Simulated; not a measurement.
## ThRh3 (AuCu3-type structure)

Method: HSE06, scalar-relativistic; no spin polarisation; PAW, 420 eV, 6×6×6 k-mesh, Gaussian smearing of 0.05 eV. The datasets are the program's generated set soft_2.

```yaml
crystal:
  lattice:
    - [4.08818, 0.00000, 0.00000]
    - [0.00000, 4.08818, 0.00000]
    - [0.00000, 0.00000, 4.08818]
  atoms:
    - { symbol: Th, position: [0.00000, 0.00000, 0.00000] }
    - { symbol: Rh, position: [0.00000, 0.50000, 0.50000] }
    - { symbol: Rh, position: [0.50000, 0.50000, 0.00000] }
    - { symbol: Rh, position: [0.50000, 0.00000, 0.50000] }
```

The start was a prototype's sites filled with these elements; the Crystallography Open Database holds the compound in this structure.

The volume is at zero pressure for this level.

The cell has space group Pm-3m (read at 0.01 Å). In it the stress is 0.01, 0.01, 0.01, 0.00, 0.00, 0.00 GPa and the largest force component 0.000 eV/Å. Each change below starts from this cell, without further relaxation. Stress is in GPa, positive in compression, in the order xx, yy, zz, yz, xz, xy; energies are counted from the cell above and are free energies with the smearing's entropy, which match forces and stress in a metal.

What happens when atom 4 (Rh) is moved by 0.02 Å along y?

The energy changes by 1.2 meV per cell, and the force on it along the shift is -0.121 eV/Å (−F/u = 6.05 eV/Å²). Stress: 0.02, 0.02, 0.02, 0.00, 0.00, 0.00.
```
atom  Fx (eV/Å)      Fy     Fz
 Th1      0.000  -0.002  0.000
 Rh2      0.000   0.062  0.000
 Rh3      0.000   0.062  0.000
 Rh4      0.000  -0.121  0.000
```
In a harmonic crystal the energy would rise by −½F·u = ½ × 6.05 × 0.02² eV = 1.2 meV, which matches.

What stress follows from an engineering strain of 2 % in zz, atoms carried along?

-2.58, -2.58, -5.43, 0.00, 0.00, 0.00 GPa; the energy changes by 23.5 meV per cell.
The change of the stress over the strain gives a clamped-atom stiffness of about 272 GPa for this component, a secant value that lies under the elastic constant in tension and over it in compression, by several per cent for each per cent of strain.

For elements this heavy, spin–orbit coupling would shift levels and gaps; it isn't included here. Pressures of hybrids are less tightly converged. For a metal under a hybrid functional this mesh is coarse. Hybrids overstate magnetism in such metals, and spin polarisation wasn't allowed here. The relaxed cell is 4 % smaller in volume than the cell of this structure in the Crystallography Open Database (17.82 Å³/atom, 1975).

Cost: 3 timed runs behind this (HSE06 single point; inputs of 4 atoms) took 70 s to 5 min of wall time each, on 4 threads of Intel Xeon Platinum 8375C (Ice Lake). Launch command: `dft run input.yaml --threads 4 --pin off --max-ram 8192MiB --backend cpu --events-out ev --progress --plain --runs-dir out`. The hosts were shared, and the program was a development build.
